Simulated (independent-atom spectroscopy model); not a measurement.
# X-ray reflectivity of InP / SrTiO₃

Calculated: specular X-ray reflectivity by Parratt recursion with Névot-Croce roughness and Henke factors; no beam divergence or background; θ is the grazing angle of incidence, not 2θ. Photon energy 17479.3 eV; layers from the top.

```
 layer  density (g/cm³)  thickness (nm)  roughness of its top (nm)
   InP             4.74            3.44                       0.21
SrTiO₃             5.12       substrate                       0.15
```

(θ (°), log₁₀ R): (0.100, -0.03), (0.150, -0.54), (0.200, -1.59), (0.250, -2.18), (0.300, -2.61), (0.350, -2.93), (0.400, -3.15), (0.450, -3.32), (0.500, -3.45), (0.550, -3.59), (0.600, -3.72), (0.650, -3.88), (0.700, -4.05), (0.750, -4.23), (0.800, -4.42), (0.850, -4.60), (0.900, -4.75), (0.950, -4.86), (1.000, -4.92), (1.050, -4.96), (1.100, -5.00), (1.150, -5.06), (1.200, -5.13), (1.250, -5.23), (1.300, -5.36), (1.350, -5.51), (1.400, -5.66), (1.450, -5.82), (1.500, -5.93), (1.550, -6.00), (1.600, -6.02), (1.650, -6.03), (1.700, -6.04), (1.750, -6.08), (1.800, -6.15), (1.850, -6.24), (1.900, -6.37), (1.950, -6.52), (2.000, -6.69), (2.050, -6.85)

The reflectivity stays below one half from 0.15° on. Away from its ends the grid shows no minima deeper than 0.02 in log₁₀ R, and log₁₀ R is -6.8 at 2.05°.
